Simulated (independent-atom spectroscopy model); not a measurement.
X-ray reflectivity of InSb / SiC

Model calculation of the specular X-ray reflectivity by Parratt recursion with Névot-Croce roughness and Henke factors; no beam divergence or background; θ is the grazing angle of incidence, not 2θ. Photon energy 17479.3 eV; layers from the top.

```csv
layer,density (g/cm³),thickness (nm),roughness of its top (nm)
InSb,5.17,3.05,0.3
SiC,3.21,substrate,0.84
```

(θ (°), log₁₀ R): (0.100, -0.02), (0.150, -1.05), (0.200, -1.62), (0.250, -2.01), (0.300, -2.33), (0.350, -2.63), (0.400, -2.91), (0.450, -3.19), (0.500, -3.45), (0.550, -3.70), (0.600, -3.91), (0.650, -4.09), (0.700, -4.24), (0.750, -4.36), (0.800, -4.49), (0.850, -4.61), (0.900, -4.73), (0.950, -4.86), (1.000, -4.98), (1.050, -5.11), (1.100, -5.24), (1.150, -5.36), (1.200, -5.48), (1.250, -5.60), (1.300, -5.72), (1.350, -5.83), (1.400, -5.94), (1.450, -6.06), (1.500, -6.17), (1.550, -6.29), (1.600, -6.40), (1.650, -6.52), (1.700, -6.63), (1.750, -6.74), (1.800, -6.86), (1.850, -6.98), (1.900, -7.09), (1.950, -7.21), (2.000, -7.33), (2.050, -7.45)

The reflectivity stays below one half from 0.15° on. Away from its ends the grid shows no minima deeper than 0.02 in log₁₀ R, and log₁₀ R is -7.4 at 2.05°.
